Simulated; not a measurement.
CdTe (rock salt, Fm-3m) at seven volumes, PBE in a plane-wave PAW code, scaled uniformly. One row is withheld.

| V (Å³/atom) | P (GPa) |
|---|---|
| 26.114 | 5.55 |
| 26.975 | ? |
| 27.836 | 1.53 |
| 28.697 | 0.00 |
| 29.558 | -1.28 |
| 30.418 | -2.35 |
| 31.279 | -3.23 |

Task: Fit the shown pressures and predict the withheld one.

Result: P = (3/2)B₀(x^(7/2) − x^(5/2))[1 + (3/4)(B′ − 4)(x − 1)] with x = (V₀/V)^(2/3). Least squares on the six rows gives V₀ = 28.696 Å³/atom, B₀ = 46.5 GPa, B′ = 4.99. At V = 26.975, x = 1.0421 and P = 3.36 GPa. The run itself gave 3.36 GPa.

This is a known high-pressure phase of the composition, computed here at zero pressure and temperature. Symmetry was held in the PBE relaxation; whether a distortion lowers the energy is not shown. Scalar-relativistic: spin–orbit coupling is off unless named, which matters more the heavier the elements.

Potentials: the later of the program's two PAW sets.
